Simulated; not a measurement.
## NbTe4Mo and its competing phases

Theory: DFT PBE, scalar-relativistic, plane waves, PAW. Settings: cutoff 420 eV, Γ-centred meshes spaced at most about 0.3 Å⁻¹, and about 0.25 Å⁻¹ or finer for metals (2π included), Gaussian smearing. No spin polarisation.

The zero of energy is the elements' standard structures at the same level; no fitted shifts are applied.

All energies are static (0 K, no zero-point motion). No dispersion correction is applied, so the spacing and binding between layers, chains or molecules are poorly described (NbTe4Mo P-3m1, Te2Mo P6_3/mmc, NbTe2 C2/m). Spin–orbit coupling, which can matter for Te, is left out. The reference form of Te is held partly by dispersion forces, which this level lacks.

The competitors are the elements and 10 reference phases of this chemical system (from databases or known types, among them Nb2Te3, Nb3Te, Nb3Te4, Nb5Te4, NbTe, NbTe2, NbTe4, Te2Mo), relaxed at the same level; other known phases may be missing.

The candidate was reached from: Nb/Mo ordered on a cell of NbTe2.

```yaml
crystal:
  lattice:
    - [3.59348, 0.00000, 0.00000]
    - [-1.79674, 3.11205, 0.00000]
    - [0.00000, 0.00000, 15.55946]
  atoms:
    - { symbol: Nb, position: [0.00000, 0.00000, 0.50000] }
    - { symbol: Te, position: [0.66667, 0.33333, 0.37863] }
    - { symbol: Te, position: [0.66667, 0.33333, 0.88306] }
    - { symbol: Te, position: [0.33333, 0.66667, 0.11694] }
    - { symbol: Te, position: [0.33333, 0.66667, 0.62137] }
    - { symbol: Mo, position: [0.00000, 0.00000, 0.00000] }
```

Task: Where does it stand against these competitors?

Result: Not stable. Its formation energy is -0.250 eV/atom. The lowest competing mixture at this composition is this:

```json
{"phase": "Te2Mo", "space group": "P6_3/mmc (No. 194)", "source": "Materials Project", "share of atoms": "0.5000", "ΔE_f (eV/atom)": "-0.267"}
{"phase": "NbTe2", "space group": "C2/m (No. 12)", "source": "COD", "share of atoms": "0.5000", "ΔE_f (eV/atom)": "-0.462"}
```

The mixture lies at -0.365 eV/atom, and the candidate lies 115 meV/atom above it (114 meV/atom from unrounded values). The candidate matches no cell in the subsets of the Crystallography Open Database and the Materials Project at hand. It is metastable at best. Whether it is a true minimum wasn't tested by phonons.
